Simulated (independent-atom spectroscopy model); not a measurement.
X-ray reflectivity of CoSi₂ / Sn / SrTiO₃

Calculated: specular X-ray reflectivity by Parratt recursion with Névot-Croce roughness and Henke factors; no beam divergence or background; θ is the grazing angle of incidence, not 2θ. Photon energy 10000 eV; layers from the top.

| layer | density (g/cm³) | thickness (nm) | roughness of its top (nm) |
| --- | --- | --- | --- |
| CoSi₂ | 4.92 | 38.4 | 0.21 |
| Sn | 7.09 | 3.13 | 0.14 |
| SrTiO₃ | 5.12 | substrate | 0.13 |

```tsv
θ (°)	log₁₀ R
0.07	-0.01
0.09	-0.02
0.11	-0.02
0.13	-0.03
0.15	-0.03
0.17	-0.04
0.19	-0.05
0.21	-0.07
0.23	-0.10
0.25	-0.22
0.27	-0.63
0.29	-0.95
0.31	-1.16
0.33	-1.15
0.35	-1.72
0.37	-1.58
0.39	-1.49
0.41	-1.98
0.43	-2.18
0.45	-1.79
0.47	-1.94
0.49	-2.66
0.51	-2.35
0.53	-2.06
0.55	-2.29
0.57	-3.09
0.59	-2.59
0.61	-2.32
0.63	-2.55
0.65	-3.35
0.67	-2.88
0.69	-2.56
0.71	-2.74
0.73	-3.46
0.75	-3.20
0.77	-2.81
0.79	-2.91
0.81	-3.48
0.83	-3.53
0.85	-3.08
```

The reflectivity stays below one half from 0.27° on. Away from its ends the grid shows 7 minima deeper than 0.02 in log₁₀ R, and log₁₀ R is -3.1 at 0.85°.
